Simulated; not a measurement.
Clean, relaxed (010) surface of TiAl₂, space group Cmmm (No. 65) (top face towards +c; atoms held fixed, by place in the list: 1, 2, 3, 4):

```yaml
crystal:
  lattice:
    - [3.93327, 0.00000, 0.00000]
    - [0.00000, 4.00775, 0.00000]
    - [0.00000, 0.00000, 25.35836]
  atoms:
    - { symbol: Ti, position: [0.50000, 0.00000, 0.33520] }
    - { symbol: Al, position: [0.00000, 0.50000, 0.34329] }
    - { symbol: Al, position: [0.50000, 0.50000, 0.41716] }
    - { symbol: Ti, position: [0.00000, 0.00000, 0.42525] }
    - { symbol: Al, position: [0.50000, 0.00000, 0.50130] }
    - { symbol: Al, position: [0.00000, 0.50000, 0.50115] }
    - { symbol: Ti, position: [0.00000, 0.00000, 0.57751] }
    - { symbol: Al, position: [0.50000, 0.50000, 0.58541] }
    - { symbol: Al, position: [0.00000, 0.50000, 0.66061] }
    - { symbol: Ti, position: [0.50000, 0.00000, 0.66128] }
```

The calculation used DFT PBE, scalar-relativistic, plane waves, PAW. Cutoff 420 eV; k points 7×7×1 on the computed 10-atom cell (Γ-centred); Gaussian smearing, width 0.10 eV; no spin polarisation. A dipole correction removes the field between periodic images along c.

E_ads counts from the clean slab and the free adsorbate (spin-polarised where it has unpaired electrons); negative means bound. With the adsorbate the cell is lengthened along c to keep the vacuum.

**Question.** F2 is put at the top (Al) at (0.00, 0.50) site, one adsorbate per 15.8 Å². What structure does it relax to?

**Answer.** E_ads = -8.53 eV. Contacts: F–Al 1.87 Å, F–Al 1.87 Å, F–Ti 2.00 Å, F–Ti 2.00 Å.

```
CELL_PARAMETERS angstrom
3.93327 0.00000 0.00000
0.00000 4.00775 0.00000
0.00000 0.00000 28.10836
ATOMIC_POSITIONS crystal
Ti 0.50000 0.00000 0.30240
Al 0.00000 0.50000 0.30970
Al 0.50000 0.50000 0.37634
Ti 0.00000 0.00000 0.38364
Al 0.50011 0.00002 0.45192
Al 0.00010 0.50001 0.45201
Ti 0.00022 0.00002 0.52079
Al 0.50023 0.50001 0.52647
Al 0.00030 0.49996 0.59304
Ti 0.50031 0.99996 0.59687
F 0.23544 0.28514 0.64222
F 0.76539 0.71494 0.64222
```

Each end is the local minimum or symmetric point that its start leads to.

Spin polarisation was left out, and a magnetic state may lie lower.

Wall-clock times, where recorded: PBE cell relaxation (6 atoms), 4.3 min on one thread; PBE relaxation (5 runs, 2 to 12 atoms), 65 s to 9.3 min each on 1 to 2 threads. They ran on various Arm Neoverse and Intel Xeon processors (where recorded). Launch command of the longest: `dft run input.yaml --threads 2 --pin off --max-ram 5120MiB --backend cpu --events-out ev --progress --plain --runs-dir out`. Each time covers all that its run computed. Some hosts were shared with other jobs. The program was a development build.
